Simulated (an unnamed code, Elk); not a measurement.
Core-level binding energy of Te in TeAs

```
Te As
1.0
     5.93533    0.00000    0.00000
     0.00000    5.93533    0.00000
     0.00000    0.00000    5.93533
Te As
4 4
Direct
  0.50000 0.00000 0.00000
  0.00000 0.50000 0.00000
  0.00000 0.00000 0.50000
  0.50000 0.50000 0.50000
  0.00000 0.00000 0.00000
  0.50000 0.50000 0.00000
  0.50000 0.00000 0.50000
  0.00000 0.50000 0.50000
```

The cell is Materials Project entry mp-10051, used as a structure alone.

All numbers are LDA results (scalar-relativistic) from Elk 11.2.3 (with local patches), with a Γ-centred 5×5×5 k mesh, Fermi–Dirac smearing of 0.082 eV, R·Kmax = 7, lmax = 8, sphere radii Te 2.77, As 2.55 bohr, no spin polarisation. Methods: all-electron APW+lo with Dirac cores.

Spin–orbit coupling is left out of the bands (the Dirac cores keep it), which matters for the heavy atoms. Elk's basis wasn't converged run by run.

Part or all of an electron is taken from a core state of atom 1 (Te) and put into the lowest empty bands, so the cell stays neutral. The hole repeats at 5.9 Å and is shared by both spins, which makes its energy higher than that of a spin-polarised hole, most of all for deep s shells.

```
         hole  ground-state level below the Fermi level (eV)  ΔE per electron (eV)  level below the new Fermi level (eV)  valence charge drawn into the sphere (e)
0.50 in 3p3/2                                         782.67                790.60                                798.73                                     0.488
1.00 in 3p3/2                                         782.67                798.69                                     ?                                     0.963
```

(1) Give the missing entry: row "1.00 in 3p3/2", column "level below the new Fermi level (eV)".

(2) Which two entries should agree by Slater's transition-state argument, and do they?

(3) What does the unnamed code give on PAW files with a hole dataset, in the same cell and mesh (cutoff 420 eV, files made under PBE, valence without spin)?

(4) Replace the atom by I (the equivalent core). How alike is the screening?

Answers

(1) 815.14.

(2) The level at half a hole and the energy of the whole hole: 798.73 against 798.69 eV, a difference of 0.04 eV. The whole hole costs 16.0 eV more than the depth of the ground-state level.

(3) 3p 815.23 eV. For p, d and f shells these are weighted means of the spin–orbit lines, which lie above the line of higher j. The two programs treat the hole's spin and the core's relativity in different ways, so their absolute values needn't agree.

(4) The sphere gains 1.014 e over the ground state, against 0.963 e of valence charge with the whole hole.

Wall times with 8 atoms in the input: unnamed code, 6.2 s, on 2 threads of Intel Xeon 6975P-C (Granite Rapids). The hosts were shared, and the unnamed code was a development build.
